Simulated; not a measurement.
Given:

Rb2YAgF6:
Space group Fm-3m (No. 225); a = b = c = 9.105 Å, α = β = γ = 90.00°

```tsv
atom	site	symmetry	x	y	z
Rb	8c	-43m	0.2500	0.2500	0.2500
Y	4b	m-3m	0.5000	0.5000	0.5000
Ag	4a	m-3m	0.0000	0.0000	0.0000
F	24e	4m.m	0.0000	0.0000	0.2635
```
(The calculation used a cell of 10 atoms; values per cell refer to that cell.)

This is the r²SCAN-relaxed structure.

Q: All from r²SCAN in a plane-wave PAW code, unless another level is named. Estimate the Bader charges.

A: Rb +0.92, Y +2.34, Ag +0.79, F -0.83 e.

The workflow started from a Materials Project entry (that database holds measured and hypothetical structures alike); the Crystallography Open Database copy checked does not list it. Whether it is the stable phase at ambient conditions was not checked. The r²SCAN relaxation kept the symmetry of its start; whether a distortion lowers the energy is not shown. The run is not spin-polarised.

Potentials: the later of the program's two PAW sets.
